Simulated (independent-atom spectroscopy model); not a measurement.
## X-ray reflectivity of PbS / VO₂ / BN / HfO₂ / MgO

Calculated: specular X-ray reflectivity by Parratt recursion with Névot-Croce roughness and Henke factors; no beam divergence or background; θ is the grazing angle of incidence, not 2θ. Photon energy 10000 eV; layers from the top.

```
layer  density (g/cm³)  thickness (nm)  roughness of its top (nm)
  PbS             7.39            9.12                       0.52
  VO₂             4.05            5.34                       0.89
   BN             1.84            7.94                       0.64
 HfO₂             9.49            30.7                       0.42
  MgO             3.58       substrate                       0.43
```

(θ (°), log₁₀ R): (0.060, -0.01), (0.070, -0.02), (0.080, -0.02), (0.090, -0.02), (0.100, -0.02), (0.110, -0.03), (0.120, -0.03), (0.130, -0.03), (0.140, -0.04), (0.150, -0.04), (0.160, -0.05), (0.170, -0.05), (0.180, -0.06), (0.190, -0.06), (0.200, -0.07), (0.210, -0.09), (0.220, -0.12), (0.230, -0.25), (0.240, -0.58), (0.250, -0.15), (0.260, -0.12), (0.270, -0.13), (0.280, -0.15), (0.290, -0.19), (0.300, -0.26), (0.310, -0.39), (0.320, -0.68), (0.330, -1.21), (0.340, -2.32), (0.350, -1.78), (0.360, -1.15), (0.370, -0.98), (0.380, -1.00), (0.390, -1.05), (0.400, -1.05), (0.410, -1.05), (0.420, -1.15), (0.430, -1.38), (0.440, -1.82), (0.450, -2.50), (0.460, -2.93), (0.470, -3.04), (0.480, -3.18), (0.490, -2.43), (0.500, -1.96), (0.510, -1.75), (0.520, -1.70), (0.530, -1.80), (0.540, -2.02), (0.550, -2.30)

The reflectivity stays below one half from 0.31° on. Away from its ends the grid shows 3 minima deeper than 0.02 in log₁₀ R, and log₁₀ R is -2.3 at 0.55°.
